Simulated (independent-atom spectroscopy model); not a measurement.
## X-ray reflectivity of Ti / MoS₂ / Al₂O₃

Simulated: specular X-ray reflectivity by Parratt recursion with Névot-Croce roughness and Henke factors; no beam divergence or background; θ is the grazing angle of incidence, not 2θ. Photon energy 10000 eV; layers from the top.

```
layer  density (g/cm³)  thickness (nm)  roughness of its top (nm)
   Ti             4.08              18                       0.62
 MoS₂             4.71            5.23                       0.76
Al₂O₃             3.95       substrate                       0.24
```

```csv
θ (°),log₁₀ R
0.08,-0.02
0.11,-0.03
0.14,-0.04
0.17,-0.06
0.2,-0.09
0.23,-0.27
0.26,-1.07
0.29,-1.22
0.32,-1.37
0.35,-1.79
0.38,-2.25
0.41,-2.16
0.44,-2.10
0.47,-2.28
0.5,-2.66
0.53,-2.97
0.56,-2.86
0.59,-2.81
0.62,-2.94
0.65,-3.20
0.68,-3.38
0.71,-3.39
0.74,-3.44
0.77,-3.59
0.8,-3.72
0.83,-3.72
0.86,-3.73
0.89,-3.87
0.92,-4.16
0.95,-4.33
0.98,-4.17
1.01,-4.07
1.04,-4.18
1.07,-4.51
1.1,-4.88
1.13,-4.70
1.16,-4.51
1.19,-4.56
1.22,-4.83
1.25,-5.21
1.28,-5.15
1.31,-4.97
1.34,-5.01
1.37,-5.28
1.4,-5.60
1.43,-5.48
1.46,-5.32
1.49,-5.40
1.52,-5.76
1.55,-6.19
1.58,-5.85
1.61,-5.63
1.64,-5.70
1.67,-6.10
1.7,-6.93
1.73,-6.33
1.76,-5.98
1.79,-6.01
1.82,-6.39
1.85,-7.53
```

The reflectivity stays below one half from 0.26° on. Away from its ends the grid shows 8 minima deeper than 0.02 in log₁₀ R, and log₁₀ R is -7.5 at 1.85°.
